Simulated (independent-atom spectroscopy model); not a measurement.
**X-ray reflectivity of B₄C / InP**

Calculated: specular X-ray reflectivity by Parratt recursion with Névot-Croce roughness and Henke factors; no beam divergence or background; θ is the grazing angle of incidence, not 2θ. Photon energy 8047.8 eV; layers from the top.

| layer | density (g/cm³) | thickness (nm) | roughness of its top (nm) |
| --- | --- | --- | --- |
| B₄C | 2.36 | 4.19 | 0.28 |
| InP | 4.81 | substrate | 0.38 |

```
θ (°)  log₁₀ R
  0.1    -0.01
 0.15    -0.02
  0.2    -0.03
 0.25    -0.07
  0.3    -0.36
 0.35    -1.19
  0.4    -1.77
 0.45    -2.31
  0.5    -2.90
 0.55    -3.71
  0.6    -5.55
 0.65    -4.05
  0.7    -3.63
 0.75    -3.44
  0.8    -3.35
 0.85    -3.32
  0.9    -3.32
 0.95    -3.34
    1    -3.39
 1.05    -3.46
  1.1    -3.54
 1.15    -3.64
  1.2    -3.75
 1.25    -3.89
  1.3    -4.05
 1.35    -4.23
  1.4    -4.45
 1.45    -4.71
  1.5    -5.04
 1.55    -5.49
  1.6    -6.09
 1.65    -6.11
  1.7    -5.65
 1.75    -5.36
  1.8    -5.18
 1.85    -5.06
  1.9    -4.99
 1.95    -4.96
    2    -4.95
 2.05    -4.96
  2.1    -5.00
 2.15    -5.05
  2.2    -5.12
 2.25    -5.21
  2.3    -5.32
 2.35    -5.45
  2.4    -5.60
 2.45    -5.79
  2.5    -6.01
 2.55    -6.27
```

The reflectivity stays below one half from 0.3° on. Away from its ends the grid shows 2 minima deeper than 0.02 in log₁₀ R, and log₁₀ R is -6.3 at 2.55°.
